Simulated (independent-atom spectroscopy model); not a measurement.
# SmGaPd: electron backscattering and penetration

Material: SmGaPd, density 8.886 g/cm³ (from a DFT-relaxed cell). Monte Carlo simulation with 6000 electron tracks, free-atom Dirac elastic cross sections and the Joy-Luo stopping power; no straggling, secondaries or channelling.

Beam tilt 0° from the normal.

```
beam (keV)  backscatter coefficient  mean exit energy / beam energy  depth holding 99 % of tracks (nm)  median deposition depth (nm)  radius holding 90 % of exits (nm)
         2                     0.38                            0.72                                 36                            10                                 16
         5                     0.38                            0.73                                120                            37                                 62
        50                     0.40                            0.74                               4700                          1400                               2600
```

Run: 1.9 s of CPU time on 1 thread of Intel(R) Xeon(R) Processor @ 2.60GHz (shared host), peak memory 0.87 GiB.
